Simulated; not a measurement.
Relaxed YOF (space group R-3m):

```
YOF
1.0
    3.73767     2.15794    12.38231
    0.00000     2.15794    12.38231
    1.86884    -1.07897    12.38231
Y O F
4 4 4
Direct
  0.62910   0.74180   0.74180
  0.12910   0.74180   0.74180
  0.87090   0.25820   0.25820
  0.37090   0.25820   0.25820
  0.68940   0.62120   0.62120
  0.18940   0.62120   0.62120
  0.81060   0.37880   0.37880
  0.31060   0.37880   0.37880
  0.93479   0.13042   0.13042
  0.43479   0.13042   0.13042
  0.56521   0.86958   0.86958
  0.06521   0.86958   0.86958
```

The atoms are displaced by Q × the pattern below (from a DFPT mode at T = (0.5, 0.5, 0.5), largest move 1; Q in Å), at fixed cell. (q is in reciprocal vectors of the primitive cell; the cell shown is doubled to hold the pattern.)

```csv
atom,x,y,z
Y1,0.000,0.000,-0.267
Y2,0.000,0.000,0.267
Y3,0.000,0.000,-0.267
Y4,0.000,0.000,0.267
O5,0.000,0.000,0.419
O6,0.000,0.000,-0.419
O7,0.000,0.000,0.419
O8,0.000,0.000,-0.419
F9,0.000,0.000,1.000
F10,0.000,0.000,-1.000
F11,0.000,0.000,1.000
F12,0.000,0.000,-1.000
```

Computed with LDA (plane waves to 420 eV, PAW, scalar-relativistic). k mesh 10×10×10 (Γ-centred), Fermi-Dirac smearing 0.05 eV. The energy includes the smearing's −TS. YOF is run without spin polarisation. YOF was relaxed with its symmetry unable to fall. The zero of ΔE is the undisplaced structure.

| Q (Å) | ΔE (meV/cell) |
|---|---|
| -0.180 | 1262 |
| -0.120 | 553 |
| -0.060 | 137 |
| 0.000 | 0 |
| 0.060 | 137 |
| 0.120 | 553 |
| 0.180 | 1262 |

Question: Which DFPT wavenumber at T = (0.5, 0.5, 0.5) belongs to this mode?
(A) 312 cm⁻¹
(B) 584 cm⁻¹
(C) 428 cm⁻¹
(D) 79 cm⁻¹

Answer: C, 428 cm⁻¹. The curvature of the scan gives 428 cm⁻¹

(For displaced atoms, the force is minus the slope of the energy, and its curvature is a force constant, which sets phonon frequencies.)
